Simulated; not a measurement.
# Lattice vibrations of CaTaO3 at Γ

These are results of DFT PBE, scalar-relativistic, plane waves, PAW, not measurements. Cutoff 420 eV, 8×8×8 k-points (Γ-centred), Gaussian smearing of 0.10 eV. No spin polarisation. Phonons by linear response, acoustic sum rule imposed.

The cell, relaxed at this level:
```
Ca Ta O
1.0
    -2.83190    3.94876    2.81772
     2.83190   -3.94876    2.81772
     2.83190    3.94876   -2.81772
Ca Ta O
2 2 6
Direct
  0.73113 0.48113 0.25000
  0.26887 0.51887 0.75000
  0.50000 0.00000 0.50000
  0.00000 0.00000 0.00000
  0.15908 0.90908 0.25000
  0.84092 0.09092 0.75000
  0.70034 0.00000 0.20034
  0.29966 0.00000 0.79966
  0.70034 0.50000 0.70034
  0.29966 0.50000 0.29966
```

The structure comes from a proposed guess, relaxed at this level; another structure or a mixture of phases may lie lower. In a metal, frequencies depend on the k mesh and the smearing, soft modes most. Spin–orbit coupling is left out, which matters for heavy elements.

Q: Is this structure stable against zone-centre distortions?

A: Yes, at Γ: no optical mode is imaginary. Strains and other wave vectors aren't tested by this run.

Q: List the optical modes at Γ (i marks imaginary ones).

A:
```csv
frequency (THz),degeneracy
2.51,1
2.87,1
2.90,1
4.27,1
4.85,1
5.33,1
5.46,1
5.46,1
6.47,1
6.50,1
6.64,1
7.97,1
8.04,1
8.33,1
8.85,1
9.76,1
9.79,1
9.98,1
11.46,1
11.67,1
12.43,1
16.64,1
17.24,1
18.13,1
18.53,1
19.92,1
21.17,1
```

The PBE phonon run behind this took 14 min of wall time on 3 threads of Intel Xeon Platinum 8259CL (Skylake/Cascade Lake), with a peak memory of 4.9 GiB. Command: `dft run input.yaml --threads 3 --pin off --max-ram 7680MiB --backend cpu --events-out ev --progress --plain --runs-dir out`. The host was shared, so the time is rough. The program was a development build.
